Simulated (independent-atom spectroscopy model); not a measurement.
Calculated for a thin film: kinematic factor at the mean atomic weight, Rutherford cross section in the laboratory frame with L'Ecuyer screening, area = atoms × cross section. Energy loss, isotope splitting and nuclear resonances are left out, resolution is ideal, and atoms about as light as the ion give no peak. Conditions: 2 MeV ⁴He ions, scattering angle 170°.

Task: Every element of the compound shows at least one peak. Which elements are present, and in what ratio?

| energy (keV) | relative intensity |
| --- | --- |
| 1592 | 100.0 |
| 1680 | 100.0 |

In this model the signal per atom, relative to the largest, is 0.600 for the peak at 1592, 1.00 for the peak at 1680.

Result: Zr₃Ga₅. Assignments: 1592 Ga, 1680 Zr. Intensity over signal per atom gives Ga 100.0/0.600 ≈ 170, Zr 100.0/1.00 ≈ 100, in the ratio 5 : 3.
